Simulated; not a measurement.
Phonons of a relaxed structure of HfN by density-functional perturbation theory (low response-accuracy setting, no LO–TO term) at Γ and zone-boundary points with q components 0 or ½ of the primitive reciprocal vectors. These are PBEsol (plane waves to 420 eV, PAW, scalar-relativistic) values and carry that method's errors. Γ-centred k-mesh 14×14×8, Fermi–Dirac smearing 0.05 eV. The values are rounded to 5 cm⁻¹; in metals and narrow-gap cells they move by 10 % and more with mesh and smearing.

```yaml
crystal:
  lattice:
    - [3.11836, 0.00000, 0.00000]
    - [-1.55918, 2.70058, 0.00000]
    - [0.00000, 0.00000, 5.63187]
  atoms:
    - { symbol: Hf, position: [0.00000, 0.00000, 0.00000] }
    - { symbol: Hf, position: [0.00000, 0.00000, 0.50000] }
    - { symbol: N, position: [0.66667, 0.33333, 0.25000] }
    - { symbol: N, position: [0.33333, 0.66667, 0.75000] }
```

Space group P6₃/mmc (No. 194), NiAs type.

```
q                                 wavenumbers (cm⁻¹; i marks imaginary)
-----------  ----------------------------------------------------------
Γ                    0 (×3), 95 (×2), 275, 410 (×2), 425, 470, 485 (×2)
M (½, 0, 0)   95, 120, 130, 170, 180, 220, 385, 440, 445, 455, 510, 540
A (0, 0, ½)                       70 (×4), 170 (×2), 445 (×2), 450 (×4)
L (½, 0, ½)  125 (×2), 165 (×2), 180 (×2), 455 (×2), 480 (×2), 505 (×2)
```

What do these wavenumbers say about the structure?

No instability shows at these points (nothing beyond 15i cm⁻¹, the threshold used here). Other wavevectors were not sampled, so this does not prove stability.

No spin polarisation in the result.

The first start was generated by placing the elements on the sites of a structure type. Materials Project lists a structure of HfN in the same space group, P6₃/mmc (No. 194); the sites were not compared with it, nor with measured phases. Known forms of HfN include space group No. 225.
